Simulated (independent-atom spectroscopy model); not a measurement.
Calculated thin-foil intensities (RBEB ionisation, xraylib yields and rates) for an ideal detector. Only a fixed set of main lines is modelled (Kα, Kβ; from Sc Lℓ, Lη, Lα, Lβ1-4,6,15, Lγ1-3; from Gd Mα and Mβ, which are rough), and Siegbahn partners within 80 eV are merged at their weighted mean. Lines under 0.5 % are left out. Conditions: 200 keV beam, spectrum up to 20 keV.

Problem. Every element of the compound shows at least one peak. Which elements are present, and in what ratio?

```
energy (keV)  relative intensity
       0.525               100.0
       0.677                28.3
       2.016                 2.0
       2.120                0.61
       2.293                53.2
       2.395                19.1
       2.467                 4.2
       2.518                 1.8
       2.623                0.66
       2.831                0.66
       4.993                 1.9
       5.589                0.53
       5.633                46.4
       6.196                 3.1
       6.206                20.6
       6.317                 4.5
       6.587                 7.7
       7.183                 3.5
       7.482                 1.8
      17.374                 8.0
      17.479                15.3
      19.601                 3.9
      19.965                0.59
```

In this model the signal per atom, relative to the largest, is 0.470 for the peak at 0.525, 0.532 for the peak at 0.677, 1.00 for the peak at 2.293, 0.873 for the peak at 5.633.

Solution. SmMoO₄F. Assignments: 0.525 O Kα1,2, 0.677 F Kα1,2, 2.016 Mo Lℓ, 2.120 Mo Lη, 2.293 Mo Lα1,2, 2.395 Mo Lβ1, 2.467 Mo Lβ3,4, 2.518 Mo Lβ2,15, 2.623 Mo Lγ1, 2.831 Mo Lγ2,3, 4.993 Sm Lℓ, 5.589 Sm Lη, 5.633 Sm Lα1,2, 6.196 Sm Lβ4, 6.206 Sm Lβ1, 6.317 Sm Lβ3, 6.587 Sm Lβ2,15, 7.183 Sm Lγ1, 7.482 Sm Lγ2,3, 17.374 Mo Kα2, 17.479 Mo Kα1, 19.601 Mo Kβ1,3, 19.965 Mo Kβ2. Intensity over signal per atom gives O 100.0/0.470 ≈ 210, F 28.3/0.532 ≈ 53, Mo 53.2/1.00 ≈ 53, Sm 46.4/0.873 ≈ 53, in the ratio 4 : 1 : 1 : 1.
